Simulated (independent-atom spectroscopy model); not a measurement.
## NaYTiNbO₆F: electron backscattering and penetration

Material: NaYTiNbO₆F, density 4.413 g/cm³ (from a DFT-relaxed cell). Monte Carlo simulation with 6000 electron tracks, free-atom Dirac elastic cross sections and the Joy-Luo stopping power; no straggling, secondaries or channelling.

Beam tilt 70° from the normal.

```csv
beam (keV),backscatter coefficient,mean exit energy / beam energy,depth holding 99 % of tracks (nm),median deposition depth (nm),radius holding 90 % of exits (nm)
2,0.51,0.74,42,8.7,30
3,0.51,0.75,78,17,54
50,0.56,0.81,8300,2200,5400
```

Run: 0.82 s of CPU time on 1 thread of Intel(R) Xeon(R) Processor @ 2.60GHz (shared host), peak memory 0.87 GiB.
